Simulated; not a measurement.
Q: NaCuO2 in space group C2/m (No. 12; Na on 2c, O on 4i, Cu on 2a) is relaxed with DFT-PBE with PAW potentials. What lattice parameters of the conventional cell result?

A: a = 6.665 Å, b = 2.771 Å, c = 6.122 Å, β = 120.3°.

Q: Give the free coordinates with the occupied sites.

A: In one choice of origin and axes:

```tsv
atom	site	symmetry	x	y	z
Na	2c	2/m	0.5000	0.5000	0.5000
O	4i	m	0.0795	0.5000	0.2297
Cu	2a	2/m	0.0000	0.0000	0.0000
```

Q: Is it a metal or does it have a gap at this level?

A: A gap of 0.48 eV, indirect.

The workflow started from an entry of the Crystallography Open Database (COD). Its standing as an ambient phase is unchecked. Symmetry was held in the PBE relaxation; its stability against distortions is not shown here. No spin polarisation was allowed. No Hubbard U is applied.

Potentials: the later of the program's two PAW sets.
